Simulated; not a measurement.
## Calculated with an electronic-structure code: LaI$_{2}$, vacancy hop by nudged elastic band

input.yaml:

```yaml
crystal:
  lattice:
    - [0.0, 7.888936, 0.0]
    - [7.888936, 0.0, 0.0]
    - [3.944468, 3.944468, -14.050028]
  atoms:
    - { symbol: La, position: [-0.00085495, -0.00287297, 0.00243125] }
    - { symbol: I, position: [0.18159478, 0.18479608, 0.13491283] }
    - { symbol: I, position: [0.31363287, 0.3223924, 0.36313448] }
    - { symbol: La, position: [-0.00296219, 0.00091354, 0.50048317] }
    - { symbol: I, position: [0.18676353, 0.18341435, 0.63591352] }
    - { symbol: I, position: [0.31381627, 0.31778695, 0.86375108] }
    - { symbol: La, position: [0.00053427, 0.50079687, 0.00181329] }
    - { symbol: I, position: [0.18451926, 0.68027284, 0.13501718] }
    - { symbol: I, position: [0.31311482, 0.81286747, 0.36569179] }
    - { symbol: La, position: [0.00050333, 0.49513546, 0.50161734] }
    - { symbol: I, position: [0.18253941, 0.68409851, 0.63670342] }
    - { symbol: I, position: [0.31866062, 0.81391101, 0.86695986] }
    - { symbol: La, position: [0.50270626, 0.00123597, -0.00076288] }
    - { symbol: I, position: [0.67863322, 0.18064388, 0.13618223] }
    - { symbol: I, position: [0.81437977, 0.32216845, 0.36498961] }
    - { symbol: La, position: [0.50058529, -0.00222796, 0.50091825] }
    - { symbol: I, position: [0.68432936, 0.18397683, 0.63249584] }
    - { symbol: I, position: [0.81694355, 0.31804299, 0.86391087] }
    - { symbol: La, position: [0.50223898, 0.49839013, -0.00262898] }
    - { symbol: I, position: [0.68303324, 0.68433283, 0.13409825] }
    - { symbol: I, position: [0.82122913, 0.81841007, 0.36599701] }
    - { symbol: I, position: [0.67899347, 0.6897019, 0.63314874] }
    - { symbol: I, position: [0.82097587, 0.81663895, 0.86518576] }
kpoints:
  mp_grid: { grid: [2, 2, 1] }
magnetization:
  spin_polarized: false
scf:
  occupations: { method: fermi_dirac, width: 0.05 }
hamiltonian:
  pseudopotentials: { kind: paw }
  xc: pbe
basis:
  ecutwfc: 420
neb:
  images: 5
  relax_end_points: true
  climbing: true
  f_tol: 0.1
  max_iterations: 40
  order_check: false
  final_atoms:
    - { symbol: La, position: [-0.00085495, -0.00287297, 0.00243125] }
    - { symbol: I, position: [0.18159478, 0.18479608, 0.13491283] }
    - { symbol: I, position: [0.31363287, 0.3223924, 0.36313448] }
    - { symbol: La, position: [-0.00296219, 0.00091354, 0.50048317] }
    - { symbol: I, position: [0.18676353, 0.18341435, 0.63591352] }
    - { symbol: I, position: [0.31381627, 0.31778695, 0.86375108] }
    - { symbol: La, position: [0.00053427, 0.50079687, 0.00181329] }
    - { symbol: I, position: [0.18451926, 0.68027284, 0.13501718] }
    - { symbol: I, position: [0.31311482, 0.81286747, 0.36569179] }
    - { symbol: La, position: [0.00050333, 0.49513546, 0.50161734] }
    - { symbol: I, position: [0.18253941, 0.68409851, 0.63670342] }
    - { symbol: I, position: [0.31866062, 0.81391101, 0.86695986] }
    - { symbol: La, position: [0.50270626, 0.00123597, -0.00076288] }
    - { symbol: I, position: [0.67863322, 0.18064388, 0.13618223] }
    - { symbol: I, position: [0.81437977, 0.32216845, 0.36498961] }
    - { symbol: La, position: [0.50129371, -0.49843306, 0.49927064] }
    - { symbol: I, position: [0.68432936, 0.18397683, 0.63249584] }
    - { symbol: I, position: [0.81694355, 0.31804299, 0.86391087] }
    - { symbol: La, position: [0.50223898, 0.49839013, -0.00262898] }
    - { symbol: I, position: [0.68303324, 0.68433283, 0.13409825] }
    - { symbol: I, position: [0.82122913, 0.81841007, 0.36599701] }
    - { symbol: I, position: [0.67899347, 0.6897019, 0.63314874] }
    - { symbol: I, position: [0.82097587, 0.81663895, 0.86518576] }
```

Launch command:

```bash
dft run input.yaml --threads 4 --pin off --max-ram 8192MiB --backend cpu --events-out ev --progress --plain --runs-dir out
```

Origin of the cell: a database entry, scaled a little.

The cell is 2×2×2 cells of LaI2 with one La taken out; atom 16 (La) hops into the empty site, 3.92 Å away before the end points are relaxed. All atoms were shaken by about 0.02 Å first.

Output (shortened):

```
Warning: neb: disabling space-group detection — the band's intermediate images generally break the endpoint symmetry, so no spatial operation reduces the k-mesh or symmetrises the density, ex […]
Pseudopotentials: kind: paw
Pseudopotential: La, paw, valence charge 11, recommended cutoff 420 eV (normal), La.paw
Pseudopotential: I, paw, valence charge 17, recommended cutoff 420 eV (normal), I.paw
Functional definition: PBE
  exchange = pbe_x(kappa = kappa, mu = beta*pi^2/3)
  correlation = pbe_c(beta = beta)
parallel-image band execution: 4 concurrent image workers
NEB image 0
Crystal: 23 atoms, lattice volume = 874.408 Å³
Basis set: ecut = 420 eV, 17139 PW (Γ), exchange–correlation on 108×108×216 points (8 copies of the dense FFT grid, shifted against one another)
Bands: 210, of which v1, the nominal top of the filled ones, is band 175 counted from 1 (174 counted from 0)
[… 6 lines left out …]
Initial density: superposition of atomic densities (neutral atoms: chi_scale 0, normalization atom), corrected by the library's trained network
Functional: x = pbe(κ = 0.804, μ = 0.219515), c = pbe(β = 0.066725)
SCF iter   1: F=—  HF=-163990.269120 eV  Δρ=3.57e-3  dr2=4.86e-1
SCF iter   2: F=—  HF=-163990.183262 eV  Δρ=1.79e-3  dr2=5.26e-2
SCF iter   3: F=—  HF=-163990.183106 eV  Δρ=7.90e-4  dr2=7.21e-3
[… 4 lines left out …]
SCF iter   8: F=—  HF=-163990.184855 eV  Δρ=8.32e-6  dr2=2.33e-6
SCF iter   9: F=—  HF=-163990.184856 eV  Δρ=2.89e-6  dr2=1.75e-7
SCF iter  10: F=-163990.184856 eV  HF=-163990.184856 eV  Δρ=1.15e-6  dr2=3.02e-8
NEB iter   1: max|band force component| = 2.690e0 eV/Å  barrier→ = 4.0285 eV  barrier← = 4.0285 eV  Δτ_max = 0.2000 Å  (83 SCF iters)
NEB iter   2: max|band force component| = 7.050e-1 eV/Å  barrier→ = 2.2530 eV  barrier← = 2.2530 eV  Δτ_max = 0.1163 Å  (66 SCF iters)
NEB iter   3: max|band force component| = 2.577e-1 eV/Å  barrier→ = 2.0647 eV  barrier← = 2.0647 eV  CI = image 3  Δτ_max = 0.0325 Å  (60 SCF iters)
NEB iter   4: max|band force component| = 4.811e-2 eV/Å  barrier→ = 2.0445 eV  barrier← = 2.0444 eV  CI = image 3  Δτ_max = 0.0000 Å  (50 SCF iters)
--- NEB band (7 images, 4 band iterations, 259 SCF iterations, 57 more in tests of the images' electronic states and relaxations of end points) ---
  forward barrier  = 2.044470 eV
  backward barrier = 2.044445 eV
  lagrangian_above_aufbau_ev (what the smearing adds, to first order; not taken off the barriers): saddle image -0.010765 eV, end points -0.004897 and -0.004917 eV
  climbing image's point = of an order that was not read
  energies are F+E_penalty+E_count in eV, relative to image 0
  image     s (Å)  Δ vs image 0  max|band force component| (eV/Å)
      0    0.0000      0.000000                                 —
      1    0.7045      0.406715                          4.773e-2
      2    1.4087      1.478944                          4.457e-2
  *   3    2.1127      2.044470                          4.811e-2
      4    2.8188      1.475502                          4.461e-2
      5    3.5253      0.400787                          4.747e-2
      6    4.2323      0.000025                                 —
```

The converged band:

```json
{"image": "0", "path over all atoms (Å)": "0.00", "ΔF (eV)": "0.000", "La x": "1.97", "y": "5.92", "z (Å)": "-7.03"}
{"image": "1", "path over all atoms (Å)": "0.70", "ΔF (eV)": "0.407", "La x": "1.36", "y": "5.92", "z (Å)": "-7.03"}
{"image": "2", "path over all atoms (Å)": "1.41", "ΔF (eV)": "1.479", "La x": "0.70", "y": "5.92", "z (Å)": "-7.03"}
{"image": "3", "path over all atoms (Å)": "2.11", "ΔF (eV)": "2.044", "La x": "0.00", "y": "5.92", "z (Å)": "-7.03"}
{"image": "4", "path over all atoms (Å)": "2.82", "ΔF (eV)": "1.476", "La x": "-0.69", "y": "5.92", "z (Å)": "-7.02"}
{"image": "5", "path over all atoms (Å)": "3.53", "ΔF (eV)": "0.401", "La x": "-1.36", "y": "5.92", "z (Å)": "-7.02"}
{"image": "6", "path over all atoms (Å)": "4.23", "ΔF (eV)": "0.000", "La x": "-1.97", "y": "5.92", "z (Å)": "-7.02"}
```

Highest image (3), forces in eV/Å:

```xyz
23
Lattice="0.000 7.889 0.000 7.889 0.000 0.000 3.944 3.944 -14.050" Properties=species:S:1:pos:R:3:forces:R:3 pbc="T T T" image=3
La    0.003    0.000    0.005    0.000   -0.004   -0.004
I     1.980    1.969   -1.852    0.010   -0.001    0.003
I     3.950    3.876   -5.149    0.001    0.032    0.018
La    2.094    1.971   -7.026   -0.002    0.001    0.001
I     3.946    3.893   -8.886    0.000    0.033   -0.020
I     5.922    5.919  -12.158   -0.005    0.000   -0.004
La    3.947   -0.002   -0.007    0.000    0.004    0.004
I     5.916    1.970   -1.854   -0.010   -0.001    0.003
I     7.895    3.749   -4.919    0.003   -0.048    0.023
La    5.799    1.971   -7.025    0.001    0.000   -0.001
I     7.890    3.739   -9.130    0.000   -0.038   -0.008
I     9.863    5.917  -12.158    0.005    0.000   -0.004
La    0.003    3.941    0.006    0.000    0.004   -0.003
I     1.973    5.913   -1.893    0.005    0.000    0.004
I     3.950    7.938   -5.166    0.000   -0.033    0.020
La    0.002    5.916   -7.026    0.000   -0.001    0.000
I     3.939    7.955   -8.903   -0.001   -0.032   -0.018
I     5.915    9.862  -12.199   -0.011    0.001   -0.003
La    3.948    3.946   -0.007    0.000   -0.004    0.003
I     5.921    5.914   -1.894   -0.005    0.000    0.004
I     7.895    8.092   -4.921    0.000    0.038    0.008
I     7.884    8.082   -9.132   -0.002    0.048   -0.023
I     9.868    9.862  -12.198    0.010    0.001   -0.003
```

Barrier of this path: 2.04 eV forwards, 2.04 eV backwards, after 4 band iterations.

Caveats: no moments, though an odd count or open d shells may carry them; no spin-orbit coupling, though heavy elements are present; the k mesh is coarse if the cell is a metal; a small cell with a neutral vacancy and no spin, whose shape can make like sites unlike; the cell is held at a rescaled volume, and strain moves barriers; the hop was drawn among near neighbours and need not be the easiest path; few images and a loose tolerance, and neither the top nor the ends were tested for their order.

It ran for 750 s of wall time on 4 CPU thread(s) of a shared host, from the program's own first density.
